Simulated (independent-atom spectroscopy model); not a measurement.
Calculated: specular X-ray reflectivity by Parratt recursion with Névot-Croce roughness and Henke factors; no beam divergence or background; θ is the grazing angle of incidence, not 2θ. Photon energy 8047.8 eV (λ = 1.5406 Å).

Q: A film of Al₂O₃ lies on Si (density 2.33 g/cm³, roughness 0.55 nm). What thickness, density and surface roughness give this curve?

```
θ (°)  log₁₀ R
  0.1     0.00
 0.15    -0.01
  0.2    -0.01
 0.25    -0.15
  0.3    -0.55
 0.35    -1.38
  0.4    -2.13
 0.45    -1.92
  0.5    -2.01
 0.55    -2.37
  0.6    -3.02
 0.65    -3.25
  0.7    -2.99
 0.75    -3.00
  0.8    -3.27
 0.85    -3.85
  0.9    -4.38
 0.95    -3.96
    1    -3.82
 1.05    -3.97
  1.1    -4.41
 1.15    -5.42
  1.2    -5.06
 1.25    -4.65
  1.3    -4.64
 1.35    -4.92
  1.4    -5.65
 1.45    -6.87
  1.5    -5.58
 1.55    -5.36
  1.6    -5.47
 1.65    -5.89
  1.7    -6.79
 1.75    -6.58
  1.8    -6.14
 1.85    -6.09
  1.9    -6.30
 1.95    -6.74
    2    -7.11
 2.05    -6.89
```

A: The curve was made with thickness 15.6 nm, density 3.48 g/cm³ and roughness 0.92 nm. In a fit the fringe spacing fixes the thickness, the fringe contrast, and the critical angle where the film's is the higher one, the density, and the decay at high angle the roughness. Three successive clear minima on this grid, from 1.45° to 2°, give λ/(2Δsin θ) ≈ 16 nm without a refraction correction.
